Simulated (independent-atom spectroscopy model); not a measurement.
**X-ray reflectivity of AlAs / GaAs**

Model calculation of the specular X-ray reflectivity by Parratt recursion with Névot-Croce roughness and Henke factors; no beam divergence or background; θ is the grazing angle of incidence, not 2θ. Photon energy 8047.8 eV; layers from the top.

| layer | density (g/cm³) | thickness (nm) | roughness of its top (nm) |
| --- | --- | --- | --- |
| AlAs | 3.51 | 43.4 | 0.33 |
| GaAs | 5.32 | substrate | 0.57 |

```
θ (°)  log₁₀ R
 0.07    -0.01
 0.09    -0.01
 0.11    -0.01
 0.13    -0.01
 0.15    -0.02
 0.17    -0.02
 0.19    -0.03
 0.21    -0.04
 0.23    -0.05
 0.25    -0.10
 0.27    -1.72
 0.29    -0.28
 0.31    -0.77
 0.33    -0.76
 0.35    -1.54
 0.37    -1.91
 0.39    -1.36
 0.41    -1.53
 0.43    -2.29
 0.45    -2.27
 0.47    -1.84
 0.49    -1.91
 0.51    -2.43
 0.53    -2.85
 0.55    -2.30
 0.57    -2.20
 0.59    -2.46
 0.61    -3.10
 0.63    -2.87
 0.65    -2.53
 0.67    -2.56
 0.69    -2.94
 0.71    -3.44
 0.73    -3.01
 0.75    -2.78
 0.77    -2.89
 0.79    -3.32
 0.81    -3.62
 0.83    -3.18
 0.85    -3.02
 0.87    -3.18
 0.89    -3.64
 0.91    -3.76
 0.93    -3.36
 0.95    -3.25
 0.97    -3.43
 0.99    -3.89
 1.01    -3.91
 1.03    -3.55
 1.05    -3.46
 1.07    -3.66
 1.09    -4.10
 1.11    -4.06
 1.13    -3.73
 1.15    -3.66
 1.17    -3.86
 1.19    -4.28
 1.21    -4.21
 1.23    -3.90
 1.25    -3.84
```

The reflectivity stays below one half from 0.31° on. Away from its ends the grid shows 11 minima deeper than 0.02 in log₁₀ R, and log₁₀ R is -3.8 at 1.25°.
